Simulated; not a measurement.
## Property card for PtPb

PtPb:
```xyz
4
Lattice="3.8189 0.0000 0.0000 -1.9095 3.3073 0.0000 0.0000 0.0000 7.1959" Properties=species:S:1:pos:R:3 pbc="T T T"
Pb     0.0000     0.0000     0.0000
Pb     0.0000     0.0000     3.5979
Pt     0.0000     2.2049     1.7990
Pt     1.9095     1.1024     5.3969
```

Space group P6_3/mmc (No. 194), anti-NiAs type (Pb on the Ni sites, Pt on the As sites); conventional cell a = b = 3.819 Å, c = 7.196 Å, α = β = 90.00°, γ = 120.00°.

Method: DFT-r²SCAN with PAW potentials. The cell and atoms are relaxed at this level. Other levels are named where they apply.

### Cell and energy

* **Volume per atom**: 22.72 Å³
* **Density**: 14.70 g/cm³
* **Formation energy from the elements (no fitted shifts)**: -0.013 eV/atom

### Electronic structure

- Electronic character: metallic (no gap)
- Density of states at the Fermi level: 0.44 states/eV per atom (mean over ±0.08 eV)
- Gap with spin–orbit coupling: none (metallic)

### Mechanics

* **Bulk modulus (Birch–Murnaghan fit)**: 82.5 GPa
* **Pressure derivative B′**: 4.3

### Charges

* **Bader charges**: Pb +0.72, Pt -0.72 e

The workflow started from an entry of the Crystallography Open Database (COD). The known NiAs-type phase of PtPb has the two elements the other way round, with Pt on the Ni sites, so this cell is a hypothetical arrangement and its axes, formation energy and other values are not those of the real compound. The r²SCAN relaxation kept the symmetry of its start; its stability against distortions is not shown here. The run is not spin-polarised. Axis ratios of metals converge slowly with the k-mesh, so a and c are less sure than the volume. The references are the lowest solids computed at this level, not always the standard phases. Scalar-relativistic: spin–orbit coupling is off unless named, which matters more the heavier the elements.

Potentials: the later of the program's two PAW sets.
